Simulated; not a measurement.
A starting guess for InSb:

```yaml
crystal:
  lattice:
    - [4.45507, 0.00000, 0.00000]
    - [-2.22753, 3.85820, 0.00000]
    - [0.00000, 0.00000, 6.20927]
  atoms:
    - { symbol: In, position: [0.00000, 0.00000, 0.00000] }
    - { symbol: In, position: [0.00000, 0.00000, 0.50000] }
    - { symbol: Sb, position: [0.33333, 0.66667, 0.25000] }
    - { symbol: Sb, position: [0.66667, 0.33333, 0.75000] }
```

What pressure does the unnamed program at the r²SCAN level (PAW) find here?

6.0 GPa.

Cell and atoms are relaxed under the start's symmetry. What changes?

The volume grows by 6.9 % and the energy changes by -117 meV/atom; space group P6_3/mmc. Structure at the end of this first relaxation, on a coarse k-mesh:
```yaml
crystal:
  lattice:
    - [4.22755, 0.00000, 0.00000]
    - [-2.11377, 3.66117, 0.00000]
    - [0.00000, 0.00000, 7.37398]
  atoms:
    - { symbol: In, position: [0.00000, 0.00000, 0.00000] }
    - { symbol: In, position: [0.00000, 0.00000, 0.50000] }
    - { symbol: Sb, position: [0.33333, 0.66667, 0.25000] }
    - { symbol: Sb, position: [0.66667, 0.33333, 0.75000] }
```

The start of the workflow was typed in or built on a structure type; neither database checked (COD, Materials Project) lists it. It is not the phase usual at ambient conditions (space group No. 216). The cell was relaxed with r²SCAN under the symmetry of its start; whether a distortion lowers the energy is not shown. Spin–orbit coupling is left out wherever it is not named.

Potentials: the earlier of the program's two PAW sets. The files were generated under PBE; for other functionals the program regenerates the frozen cores, and for LDA and PBEsol the local potential too.
